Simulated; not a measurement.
**Ra₃Ga in the antiAuCu3 structure**

Level of theory: DFT, PBEsol, scalar-relativistic, no spin polarisation; plane waves to 600 eV with PAW datasets, Γ-centred 6×6×6 mesh, 0.05 eV Gaussian smearing. The datasets are the program's generated set soft_2.

```cif
data_structure
_symmetry_space_group_name_H-M 'P 1'
_symmetry_Int_Tables_number 1
_cell_length_a 5.6235
_cell_length_b 5.6235
_cell_length_c 5.6235
_cell_angle_alpha 90.000
_cell_angle_beta 90.000
_cell_angle_gamma 90.000
_cell_volume 177.83
loop_
_atom_site_label
_atom_site_type_symbol
_atom_site_fract_x
_atom_site_fract_y
_atom_site_fract_z
_atom_site_occupancy
Ra1 Ra 0.00000 0.50000 0.50000 1
Ra2 Ra 0.50000 0.50000 0.00000 1
Ra3 Ra 0.50000 0.00000 0.50000 1
Ga1 Ga 0.00000 0.00000 0.00000 1
```

The cell came from substitution into a structure type; no database entry of this phase was matched, which doesn't show that none exists.

The cell above was scaled in volume, its shape and atoms being fixed by the lattice's symmetry. Energies are counted from the cell above.

Cell and atoms are those of this level's equilibrium.

| V (Å³/atom) | ΔE (meV/atom) | P (GPa) |
| --- | --- | --- |
| 42.68 | 3.5 | 0.68 |
| 43.57 | 0.8 | 0.32 |
| 44.46 | 0.0 | 0.00 |
| 45.35 | 1.0 | -0.28 |
| 46.24 | ? | ? |

**Question.** Fill in the withheld row.

**Answer.** ΔE (meV/atom): 3.3, P (GPa): -0.51.

**Question.** What do the points give for the equilibrium volume, the bulk modulus and its pressure derivative (third-order Birch–Murnaghan)?

**Answer.** V0 = 44.38 Å³/atom, B0 = 15.5 GPa, B0′ isn't fixed: the energies give 7.5, and a fit of the pressures differs by over 0.35.

B0·V0 = 15.5 GPa × 44.38 Å³ = 4.29 eV/atom sets the scale: near the minimum ΔE ≈ ½ B0 V0 x², with x = V/V0 − 1, and a pressure of 0.15 GPa squeezes the volume by about 1 %. At the ends of the curve: x = −3.8 % predicts 3.2 meV/atom and the run gives 3.5; x = +4.2 % predicts 3.7 meV/atom and the run gives 3.3. The curve is steeper than the parabola on the compressed side and flatter on the expanded side: the bulk modulus rises with pressure.

These numbers lack spin–orbit coupling. The run is a metal.

Timing: 5 of the runs behind this (PBEsol single point; inputs of 4 atoms) took 9.8 to 42 s of wall time each (median 11 s), on 4 threads (processor not recorded). The program was a development build.
